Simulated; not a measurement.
A plane-wave DFT run (scalar-relativistic PAW potentials unless the input names others): input and command.

```yaml
crystal:
  lattice:
    - [0.0, 3.3273146025, 3.3273146025]
    - [3.3273146025, 0.0, 3.3273146025]
    - [3.3273146025, 3.3273146025, 0.0]
  atoms:
    - { symbol: Cs, position: [0.0, 0.0, 0.0] }
    - { symbol: V, position: [0.5, 0.5, 0.5], spin: -1.47 }
    - { symbol: V, position: [0.25, 0.25, 0.25], spin: 1.74 }
    - { symbol: V, position: [0.75, 0.75, 0.75], spin: 1.74 }
basis:
  ecutwfc: 420
kpoints:
  mp_grid: { grid: [12, 12, 12] }
hamiltonian:
  xc: pbe
scf:
  occupations: { method: gaussian, width: 0.1 }
  mixing: { algorithm: anderson, beta: 0.001, ndim: 1 }
  max_iter: 100
output:
  forces: true
  eigenvalues: true
  stress: true
magnetization:
  spin_polarized: true
relax:
  adjacent_minimum: "off"
  f_tol: 0.01
  max_steps: 80
  cell: { stress_tol: 0.05 }
```

```bash
dft run input.yaml --threads 1 --pin off --max-ram 2560MiB --backend cpu --events-out ev --progress --plain --runs-dir out
```

Abridged log:
```
Basis set: ecut = 420 eV, 1459 PW (Γ), exchange–correlation on 64×64×64 points (8 copies of the dense FFT grid, shifted against one another)
Bands: 32, of which v1, the nominal top of the filled ones, is band 24 counted from 1 (23 counted from 0)
Symmetry: 48 space group operations
k-points: 72 of 1728
SCF iter   1: F=—  HF=-14402.006027 eV  |F-HF|=—  |Δ(HF+E_count)|=         —  Δρ=4.16e-2 (↑4.16e-2 ↓3.54e-2) dr2=3.16e0  dr2_m=2.54e-1  M=1.863 μB ∫|m|=4.154 μB  β_m=0.00  ethr=3.10e-3  ⟨swp⟩=5.4  Hψ=16624  notcnv=0
Mixer restart at iter 1: flushing history
spin=Collinear: Kerker preconditioning applied to the charge; magnetization (m = ρ↑ − ρ↓) channel mixes plain (no charge-response kernel on spin).
SCF iter   2: F=—  HF=-14402.001926 eV  |F-HF|=—  |Δ(HF+E_count)|=   4.10e-3  Δρ=4.15e-2 (↑4.15e-2 ↓3.54e-2) dr2=3.15e0  dr2_m=2.53e-1  M=1.864 μB ∫|m|=4.154 μB  β_m=0.00  ethr=3.10e-3  ⟨swp⟩=1.0  Hψ=5760  notcnv=0
SCF iter   3: F=—  HF=-14401.996871 eV  |F-HF|=—  |Δ(HF+E_count)|=   5.06e-3  Δρ=4.14e-2 (↑4.14e-2 ↓3.53e-2) dr2=3.15e0  dr2_m=2.51e-1  M=1.864 μB ∫|m|=4.154 μB  β_m=0.00  ethr=3.10e-3  ⟨swp⟩=1.0  Hψ=4608  notcnv=0
SCF iter   4: F=—  HF=-14401.991635 eV  |F-HF|=—  |Δ(HF+E_count)|=   5.24e-3  Δρ=4.13e-2 (↑4.13e-2 ↓3.52e-2) dr2=3.13e0  dr2_m=2.49e-1  M=1.864 μB ∫|m|=4.154 μB  β_m=0.00  ethr=3.10e-3  ⟨swp⟩=1.0  Hψ=4608  notcnv=0
SCF iter   5: F=—  HF=-14401.986392 eV  |F-HF|=—  |Δ(HF+E_count)|=   5.24e-3  Δρ=4.12e-2 (↑4.12e-2 ↓3.51e-2) dr2=3.13e0  dr2_m=2.47e-1  M=1.864 μB ∫|m|=4.155 μB  β_m=0.00  ethr=3.10e-3  ⟨swp⟩=1.0  Hψ=4608  notcnv=0
SCF iter   6: F=—  HF=-14401.981148 eV  |F-HF|=—  |Δ(HF+E_count)|=   5.24e-3  Δρ=4.11e-2 (↑4.11e-2 ↓3.50e-2) dr2=3.12e0  dr2_m=2.44e-1  M=1.864 μB ∫|m|=4.155 μB  β_m=0.00  ethr=3.10e-3  ⟨swp⟩=1.0  Hψ=4608  notcnv=0
SCF iter   7: F=—  HF=-14402.710821 eV  |F-HF|=—  |Δ(HF+E_count)|=         —  Δρ=6.35e-2 (↑6.35e-2 ↓5.36e-2) dr2=3.79e0  dr2_m=1.42e0  M=1.205 μB ∫|m|=2.545 μB  β_m=0.00  ethr=3.10e-3  ⟨swp⟩=1.0  Hψ=4608  notcnv=0
Mixer restart at iter 7: flushing history
SCF iter   8: F=—  HF=-14402.704029 eV  |F-HF|=—  |Δ(HF+E_count)|=   6.79e-3  Δρ=6.33e-2 (↑6.33e-2 ↓5.35e-2) dr2=3.77e0  dr2_m=1.42e0  M=1.205 μB ∫|m|=2.544 μB  β_m=0.00  ethr=3.10e-3  ⟨swp⟩=1.0  Hψ=4608  notcnv=0
   ...
SCF iter  93: F=—  HF=-14402.205447 eV  |F-HF|=—  |Δ(HF+E_count)|=   5.05e-3  Δρ=5.35e-2 (↑5.35e-2 ↓4.58e-2) dr2=2.90e0  dr2_m=9.98e-1  M=1.168 μB ∫|m|=2.415 μB  β_m=0.00  ethr=3.10e-3  ⟨swp⟩=1.0  Hψ=4608  notcnv=0  defer=297
SCF iter  94: F=—  HF=-14402.200414 eV  |F-HF|=—  |Δ(HF+E_count)|=   5.03e-3  Δρ=5.34e-2 (↑5.34e-2 ↓4.57e-2) dr2=2.89e0  dr2_m=9.93e-1  M=1.168 μB ∫|m|=2.413 μB  β_m=0.00  ethr=3.10e-3  ⟨swp⟩=1.0  Hψ=4608  notcnv=0  defer=297
SCF iter  95: F=—  HF=-14402.195398 eV  |F-HF|=—  |Δ(HF+E_count)|=   5.02e-3  Δρ=5.33e-2 (↑5.33e-2 ↓4.56e-2) dr2=2.88e0  dr2_m=9.89e-1  M=1.167 μB ∫|m|=2.411 μB  β_m=0.00  ethr=3.10e-3  ⟨swp⟩=1.0  Hψ=4608  notcnv=0  defer=298
SCF iter  96: F=—  HF=-14402.190401 eV  |F-HF|=—  |Δ(HF+E_count)|=   5.00e-3  Δρ=5.32e-2 (↑5.32e-2 ↓4.56e-2) dr2=2.87e0  dr2_m=9.85e-1  M=1.167 μB ∫|m|=2.410 μB  β_m=0.00  ethr=3.10e-3  ⟨swp⟩=1.0  Hψ=4608  notcnv=0  defer=300
SCF iter  97: F=—  HF=-14402.185421 eV  |F-HF|=—  |Δ(HF+E_count)|=   4.98e-3  Δρ=5.31e-2 (↑5.31e-2 ↓4.55e-2) dr2=2.86e0  dr2_m=9.81e-1  M=1.166 μB ∫|m|=2.408 μB  β_m=0.00  ethr=3.10e-3  ⟨swp⟩=1.0  Hψ=4608  notcnv=0  defer=300
SCF iter  98: F=—  HF=-14402.177876 eV  |F-HF|=—  |Δ(HF+E_count)|=   7.54e-3  Δρ=5.30e-2 (↑5.30e-2 ↓4.56e-2) dr2=2.84e0  dr2_m=9.89e-1  M=1.164 μB ∫|m|=2.394 μB  β_m=0.00  ethr=3.10e-3  ⟨swp⟩=5.0  Hψ=12927  notcnv=0
SCF iter  99: F=—  HF=-14402.172919 eV  |F-HF|=—  |Δ(HF+E_count)|=   4.96e-3  Δρ=5.29e-2 (↑5.29e-2 ↓4.55e-2) dr2=2.83e0  dr2_m=9.85e-1  M=1.164 μB ∫|m|=2.392 μB  β_m=0.00  ethr=3.10e-3  ⟨swp⟩=2.4  Hψ=11607  notcnv=0
SCF iter 100: F=—  HF=-14402.167983 eV  |F-HF|=—  |Δ(HF+E_count)|=   4.94e-3  Δρ=5.28e-2 (↑5.28e-2 ↓4.54e-2) dr2=2.82e0  dr2_m=9.81e-1  M=1.163 μB ∫|m|=2.390 μB  β_m=0.00  ethr=3.10e-3  ⟨swp⟩=2.4  Hψ=11662  notcnv=0
```

Q: What is wrong with this input?

A: The fault is mixing far too weak (scf.mixing: not typed → {"algorithm": "anderson", "beta": 0.001, "ndim": 1}, the first being the value of the sound run). Setting it back cures it. The log, from which this was withheld above, says: «Error: did not converge after 100 iterations: dr2 = 2.82e0 (threshold 1.00e-7), under the density mixer `anderson`; raise `scf.max_iter`, which need not help a stalled SCF, or adjust the mixing (`scf.mixing`) or, under a smearing, its width (`scf.occupations.width`, in either direction: another width is another result); this SCF holds its density and magnetisation to the symmetry operations that it keeps …» The run stopped without converging. A reference run from the same start on usual settings converged, and the end of its own relaxation has pressure -0.01 GPa, largest force 0.000 eV/Å, no gap on the mesh.

It took 2.1 min on 1 thread of Intel(R) Xeon(R) Platinum 8259CL CPU @ 2.50GHz (Skylake/Cascade Lake) (shared host), peak memory 0.57 GiB.